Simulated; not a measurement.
Cu₃Pt (Cu3Au type, space group No. 221), a = b = c = 3.728 Å, α = β = γ = 90.00°.

Relaxed with PBE.

Question: Tabulate the valence density and the electron localisation function along the shortest Cu–Pt contact (2.64 Å), plane-wave PAW PBE.

Answer: 

| distance from Cu (Å) | density (e/Å³) | ELF |
|---|---|---|
| 0.26 | 35.84 | 0.77 |
| 0.40 | 16.83 | 0.53 |
| 0.53 | 6.70 | 0.32 |
| 0.66 | 2.62 | 0.22 |
| 0.79 | 1.08 | 0.17 |
| 0.92 | 0.53 | 0.16 |
| 1.05 | 0.37 | 0.18 |
| 1.19 | 0.33 | 0.23 |
| 1.32 | 0.36 | 0.28 |
| 1.45 | 0.46 | 0.29 |
| 1.58 | 0.68 | 0.31 |
| 1.71 | 1.18 | 0.38 |
| 1.85 | 2.29 | 0.48 |
| 1.98 | 4.15 | 0.58 |
| 2.11 | 6.47 | 0.65 |
| 2.24 | 8.79 | 0.68 |
| 2.37 | 10.58 | 0.68 |

The density is the valence pseudo-density with augmentation charge, so density and ELF within about 1 Å of a nucleus are not all-electron values.

Space group Pm-3m (Cu3Au type). The workflow started from a Materials Project entry (that database holds measured and hypothetical structures alike); the Crystallography Open Database files this formula in space group No. 221, but the cells were not matched. Whether it is the stable phase at ambient conditions was not checked. The cell was relaxed with PBE under the symmetry of its start; of distortions, only those at the zone centre were tested. No spin polarisation was allowed. Scalar-relativistic: spin–orbit coupling is off unless named, which matters more the heavier the elements.

Potentials: the later of the program's two PAW sets.
